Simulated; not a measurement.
Ru2C:
```yaml
crystal:
  lattice:
    - [2.77003, 0.00000, 0.00000]
    - [-1.38501, 2.39892, 0.00000]
    - [0.00000, 0.00000, 4.96495]
  atoms:
    - { symbol: C, position: [0.00000, 0.00000, 0.00000] }
    - { symbol: Ru, position: [0.33333, 0.66667, 0.26630] }
    - { symbol: Ru, position: [0.66667, 0.33333, 0.73370] }
```

Relaxed with PBEsol. Special points in fractions of this cell's reciprocal vectors: Γ (0.000, 0.000, 0.000); M (0.500, 0.000, 0.000); K (0.333, 0.333, 0.000); A (0.000, 0.000, 0.500); L (0.500, 0.000, 0.500); H (0.333, 0.333, 0.500).

Task: List the band energies nearest the Fermi level at these points for PBEsol (plane waves, PAW).

Result: In eV from the Fermi level; about four levels below and three above (degenerate sets whole), none deeper than 8.9 eV; … stands for higher levels left out; points with the same levels are listed once.

```
k                          below                above
-  -----------------------------  -------------------
Γ        -1.30 -1.30 -0.88 -0.88               0.08 …
M        -5.77 -4.94 -3.36 -2.49       0.12 0.34 0.82
K  -3.71 -3.71 -0.71 -0.63 -0.63       2.01 2.01 2.03
A        -0.59 -0.59 -0.46 -0.46               1.46 …
L        -2.58 -2.17 -1.68 -1.46       0.96 1.02 1.05
H        -3.98 -3.19 -3.19 -1.56  0.18 0.18 1.42 1.42
```

Space group P-3m1. The cell is a constructed one: a structure type filled with these elements; neither database checked (COD, Materials Project) lists it. Its standing as an ambient phase is unchecked. Symmetry was held in the PBEsol relaxation; of distortions, only those at the zone centre were tested. No spin polarisation was allowed. Spin–orbit coupling is left out wherever it is not named.

Potentials: the earlier of the program's two PAW sets. The files were generated under PBE; for other functionals the program regenerates the frozen cores, and for LDA and PBEsol the local potential too.
